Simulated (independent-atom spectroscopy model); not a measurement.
**Neutron scattering length density of Ba₂MgB₆O₁₂**

Material: Ba₂MgB₆O₁₂, density 3.666 g/cm³ (from a DFT-relaxed cell). Calculated from tabulated bound coherent scattering lengths (real part) and cross sections, with absorption scaled as 1/v; nuclear scattering only.

Wavelength 1.798 Å.

| Quantity | Value |
| --- | --- |
| Scattering length density | 4.65 × 10⁻⁶ Å⁻² |
| Absorption coefficient | 18.3 cm⁻¹ |
| Incoherent coefficient | 0.0420 cm⁻¹ |
| N × coherent cross section (no crystal structure) | 0.326 cm⁻¹ |
| 1/e length, absorption and incoherent | 0.546 mm |
| X-ray scattering length density at Cu Kα (rₑNΣf₁, Henke) | 27.9 × 10⁻⁶ Å⁻² |
